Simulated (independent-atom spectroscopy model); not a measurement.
**Photoelectron survey of Cs₂CO₃**

Material: Cs₂CO₃, density 4.257 g/cm³ (from a DFT-relaxed cell). Simulated survey. Each area is atoms × Dirac-Hartree-Slater cross section × dipole angular factor (unpolarised light) × TPP-2M mean free path, with flat transmission and tabulated elemental binding energies, so there are no chemical shifts. The TPP-2M gap parameter is set to 0, which shortens the paths if the solid is an insulator. At this photon energy non-dipole terms are ignored and TPP-2M is extrapolated. Listed are full shells bound by more than 14 eV, with kinetic energy above 150 eV and area above 1 % of the strongest (a doublet is listed only if both partners pass the cuts on binding and kinetic energy, and then whole if its stronger partner passes 1 %); Auger lines and the 2s levels of N, O and F are left out, and shallow levels are bands in real solids.

Input settings:

```yaml
task: "xps"
elements: ["Cs", "C", "O"]
counts: [2, 1, 3]
density: 4.257   # g/cm^3
photon_energy: 5414.7   # eV
source_analyser_angle: 60   # deg
valence_electrons: 24
tpp_gap_parameter: 0.0   # eV
```

Conditions: photon energy 5414.7 eV, 60° between source and analyser.

```
binding energy (eV)  assignment  relative intensity
               22.7       Cs 5s                 2.4
               77.5    Cs 4d5/2                 9.5
               79.8    Cs 4d3/2                 6.9
              161.3    Cs 4p3/2                22.9
              172.4    Cs 4p1/2                12.8
              232.3       Cs 4s                14.1
              284.2        C 1s                 1.4
              532.0        O 1s                13.7
              726.6    Cs 3d5/2                50.9
              740.5    Cs 3d3/2                36.7
             1003.0    Cs 3p3/2               100.0
             1071.0    Cs 3p1/2                54.6
             1211.0       Cs 3s                51.4
```

Q: How do the shares of the listed intensity compare with the atomic fractions?

A: Cs: 96.0 % of the intensity, 33.3 % of the atoms; O: 3.6 % of the intensity, 50.0 % of the atoms; C: 0.4 % of the intensity, 16.7 % of the atoms. Subshell cross sections and mean free paths differ from peak to peak.
